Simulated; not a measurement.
**Two inputs for WS2 with Au replacing W**

This input was run with an electronic-structure code:

```yaml
crystal:
  lattice:
    - [9.54, 0.0, 0.0]
    - [-4.77, 8.261882352, 0.0]
    - [0.0, 0.0, 12.5]
  atoms:
    - { symbol: Au, position: [0.1111111111, 0.2222222222, 0.25] }
    - { symbol: W, position: [0.1111111111, 0.5555555556, 0.25] }
    - { symbol: W, position: [0.1111111111, 0.8888888889, 0.25] }
    - { symbol: W, position: [0.4444444444, 0.2222222222, 0.25] }
    - { symbol: W, position: [0.4444444444, 0.5555555556, 0.25] }
    - { symbol: W, position: [0.4444444444, 0.8888888889, 0.25] }
    - { symbol: W, position: [0.7777777778, 0.2222222222, 0.25] }
    - { symbol: W, position: [0.7777777778, 0.5555555556, 0.25] }
    - { symbol: W, position: [0.7777777778, 0.8888888889, 0.25] }
    - { symbol: W, position: [0.2222222222, 0.1111111111, 0.75] }
    - { symbol: W, position: [0.2222222222, 0.4444444444, 0.75] }
    - { symbol: W, position: [0.2222222222, 0.7777777778, 0.75] }
    - { symbol: W, position: [0.5555555556, 0.1111111111, 0.75] }
    - { symbol: W, position: [0.5555555556, 0.4444444444, 0.75] }
    - { symbol: W, position: [0.5555555556, 0.7777777778, 0.75] }
    - { symbol: W, position: [0.8888888889, 0.1111111111, 0.75] }
    - { symbol: W, position: [0.8888888889, 0.4444444444, 0.75] }
    - { symbol: W, position: [0.8888888889, 0.7777777778, 0.75] }
    - { symbol: S, position: [0.1111111111, 0.2222222222, 0.625] }
    - { symbol: S, position: [0.1111111111, 0.5555555556, 0.625] }
    - { symbol: S, position: [0.1111111111, 0.8888888889, 0.625] }
    - { symbol: S, position: [0.4444444444, 0.2222222222, 0.625] }
    - { symbol: S, position: [0.4444444444, 0.5555555556, 0.625] }
    - { symbol: S, position: [0.4444444444, 0.8888888889, 0.625] }
    - { symbol: S, position: [0.7777777778, 0.2222222222, 0.625] }
    - { symbol: S, position: [0.7777777778, 0.5555555556, 0.625] }
    - { symbol: S, position: [0.7777777778, 0.8888888889, 0.625] }
    - { symbol: S, position: [0.2222222222, 0.1111111111, 0.125] }
    - { symbol: S, position: [0.2222222222, 0.4444444444, 0.125] }
    - { symbol: S, position: [0.2222222222, 0.7777777778, 0.125] }
    - { symbol: S, position: [0.5555555556, 0.1111111111, 0.125] }
    - { symbol: S, position: [0.5555555556, 0.4444444444, 0.125] }
    - { symbol: S, position: [0.5555555556, 0.7777777778, 0.125] }
    - { symbol: S, position: [0.8888888889, 0.1111111111, 0.125] }
    - { symbol: S, position: [0.8888888889, 0.4444444444, 0.125] }
    - { symbol: S, position: [0.8888888889, 0.7777777778, 0.125] }
    - { symbol: S, position: [0.1111111111, 0.2222222222, 0.875] }
    - { symbol: S, position: [0.1111111111, 0.5555555556, 0.875] }
    - { symbol: S, position: [0.1111111111, 0.8888888889, 0.875] }
    - { symbol: S, position: [0.4444444444, 0.2222222222, 0.875] }
    - { symbol: S, position: [0.4444444444, 0.5555555556, 0.875] }
    - { symbol: S, position: [0.4444444444, 0.8888888889, 0.875] }
    - { symbol: S, position: [0.7777777778, 0.2222222222, 0.875] }
    - { symbol: S, position: [0.7777777778, 0.5555555556, 0.875] }
    - { symbol: S, position: [0.7777777778, 0.8888888889, 0.875] }
    - { symbol: S, position: [0.2222222222, 0.1111111111, 0.375] }
    - { symbol: S, position: [0.2222222222, 0.4444444444, 0.375] }
    - { symbol: S, position: [0.2222222222, 0.7777777778, 0.375] }
    - { symbol: S, position: [0.5555555556, 0.1111111111, 0.375] }
    - { symbol: S, position: [0.5555555556, 0.4444444444, 0.375] }
    - { symbol: S, position: [0.5555555556, 0.7777777778, 0.375] }
    - { symbol: S, position: [0.8888888889, 0.1111111111, 0.375] }
    - { symbol: S, position: [0.8888888889, 0.4444444444, 0.375] }
    - { symbol: S, position: [0.8888888889, 0.7777777778, 0.375] }
total_charge: -1
kpoints:
  mp_grid: { grid: [4, 4, 2] }
scf:
  occupations: { method: fermi_dirac, width: 0.01 }
hamiltonian:
  xc: pbe
  pseudopotentials: { kind: paw }
output:
  forces: true
  stress: true
  populations: true
  efg:
    quadrupole_moments_barn: { Au: 0.547, S: -0.0694 }
    contact_densities: true
```

It converged. Of its output the block on the nuclei alone is shown, without the SCF iterations, energies, forces and stress (one atom of each set):

```
--- PAW observables at the nuclei: V_zz in 10²¹ V/m², potentials from the cell's mean, atoms counted from 1 ---
  atom   1  Au V_zz =   +11.910443   η = 0.0000   by run symmetry: allowed   C_q = +157.5323 MHz
            electrostatic potential = -16451.064741 V   contact ρ = 13078546.541601 e/Å³
  atom   2  W  V_zz =   -21.023252   η = 0.1354   by run symmetry: allowed
            electrostatic potential = -14805.727072 V   contact ρ = 8821990.766687 e/Å³
  atom   6  W  V_zz =   -16.733317   η = 0.0000   by run symmetry: allowed
            electrostatic potential = -14805.677692 V   contact ρ = 8821996.157765 e/Å³
  atom   8  W  V_zz =   -18.398987   η = 0.0000   by run symmetry: allowed
            electrostatic potential = -14805.641074 V   contact ρ = 8821985.178568 e/Å³
  atom  10  W  V_zz =   -18.057217   η = 0.0032   by run symmetry: allowed
            electrostatic potential = -14805.280613 V   contact ρ = 8821986.695189 e/Å³
  atom  12  W  V_zz =   -17.844227   η = 0.0008   by run symmetry: allowed
            electrostatic potential = -14805.284505 V   contact ρ = 8821986.645902 e/Å³
  atom  14  W  V_zz =   -17.906294   η = 0.0109   by run symmetry: allowed
            electrostatic potential = -14805.285925 V   contact ρ = 8821986.536458 e/Å³
  atom  19  S  V_zz =    -4.765848   η = 0.0000   by run symmetry: allowed   C_q = +7.9975 MHz
            electrostatic potential = -1637.950825 V   contact ρ = 19770.785056 e/Å³
  atom  20  S  V_zz =    -4.739939   η = 0.0063   by run symmetry: allowed   C_q = +7.9540 MHz
            electrostatic potential = -1637.942708 V   contact ρ = 19770.756862 e/Å³
  atom  24  S  V_zz =    -4.747603   η = 0.0000   by run symmetry: allowed   C_q = +7.9669 MHz
            electrostatic potential = -1637.945936 V   contact ρ = 19770.738360 e/Å³
  atom  26  S  V_zz =    -4.731422   η = 0.0000   by run symmetry: allowed   C_q = +7.9397 MHz
            electrostatic potential = -1637.936127 V   contact ρ = 19770.610080 e/Å³
  atom  28  S  V_zz =    +3.569000   η = 0.8521   by run symmetry: allowed   C_q = -5.9891 MHz
            electrostatic potential = -1638.509819 V   contact ρ = 19771.432184 e/Å³
  atom  30  S  V_zz =    -4.792702   η = 0.1798   by run symmetry: allowed   C_q = +8.0426 MHz
            electrostatic potential = -1638.304922 V   contact ρ = 19770.735245 e/Å³
  atom  32  S  V_zz =    -4.646188   η = 0.1332   by run symmetry: allowed   C_q = +7.7967 MHz
            electrostatic potential = -1638.246631 V   contact ρ = 19770.295134 e/Å³
```

(1) Can these gradients be trusted, and how do they compare with a run on standard settings?

Answers

(1) As results of these settings, within the limits told below. Against the standard input the change is `kpoints.mp_grid.grid`: [3, 3, 2] → [4, 4, 2]. A site carries the number of its first atom; V_zz in 10²¹ V/m².

```json
{"site": "Au", "atom": "1", "V_zz standard": "10.79", "η standard": "0.00", "V_zz here": "11.91", "η here": "0.00"}
{"site": "W2", "atom": "2", "V_zz standard": "-21.1", "η standard": "0.14", "V_zz here": "-21.0", "η here": "0.14"}
{"site": "W6", "atom": "6", "V_zz standard": "-16.88", "η standard": "0.00", "V_zz here": "-16.73", "η here": "0.00"}
{"site": "W8", "atom": "8", "V_zz standard": "-18.48", "η standard": "0.00", "V_zz here": "-18.40", "η here": "0.00"}
{"site": "W10", "atom": "10", "V_zz standard": "-18.04", "η standard": "0.00", "V_zz here": "-18.06", "η here": "0.00"}
{"site": "W12", "atom": "12", "V_zz standard": "-17.81", "η standard": "0.00", "V_zz here": "-17.84", "η here": "0.00"}
{"site": "W14", "atom": "14", "V_zz standard": "-17.85", "η standard": "0.01", "V_zz here": "-17.91", "η here": "0.01"}
{"site": "S19", "atom": "19", "V_zz standard": "-4.76", "η standard": "0.00", "V_zz here": "-4.77", "η here": "0.00"}
{"site": "S24", "atom": "24", "V_zz standard": "-4.74", "η standard": "0.00", "V_zz here": "-4.75", "η here": "0.00"}
{"site": "S28", "atom": "28", "V_zz standard": "3.50", "η standard": "0.88", "V_zz here": "3.57", "η here": "0.85"}
{"site": "S30", "atom": "30", "V_zz standard": "-4.78", "η standard": "0.17", "V_zz here": "-4.79", "η here": "0.18"}
{"site": "S32", "atom": "32", "V_zz standard": "-4.67", "η standard": "0.13", "V_zz here": "-4.65", "η here": "0.13"}
```

The largest change of V_zz is on Au, from 10.79 to 11.91. In per cent, |V_zz| changes by +10 on Au, -1 to 0 on W, 0 to +2 on S (all sites that start above 2). The table leaves out 2 of the 14 sites, with |V_zz| up to 4.74; their tensors move by 0.01 at most along any direction. The statements above cover all sites. That the mesh alone moves the values this far shows that they aren't yet converged in k-points. SCF iterations: 18 and 20.

On the reference run: The run isn't spin-polarised, and a state with spin may lie lower. The defect repeats with the cell of 54 atoms, so it feels its images: sites between two images don't show the values beside a lone defect, and zeros or small values of η there can come from the images' arrangement. S and W carry a gradient in the pure host already, so the values there aren't the defect's effect alone. A uniform background compensates the cell's charge. The defect cell has no gap above 0.1 eV on its mesh, so the values can hang on the smearing and the k-mesh. Spin–orbit coupling is left out, which by the program's warning shifts gradients at and beside heavy atoms such as Au by some per cent, and by up to a factor of two. The neighbours have not yet relaxed around the defect (largest force 1.8 eV/Å), and relaxing can change the values around it severalfold.

Run times: of two timed runs behind this (inputs of 54 atoms), the shorter took 2 min of wall time and the longer 2.7 min, on 4 threads of Arm Neoverse V2. Launch command: `dft run input.yaml --threads 4 --pin off --max-ram 8192MiB --backend cpu --events-out ev --progress --plain --runs-dir out`. The machines were shared, so the times are rough. The program was a development build.
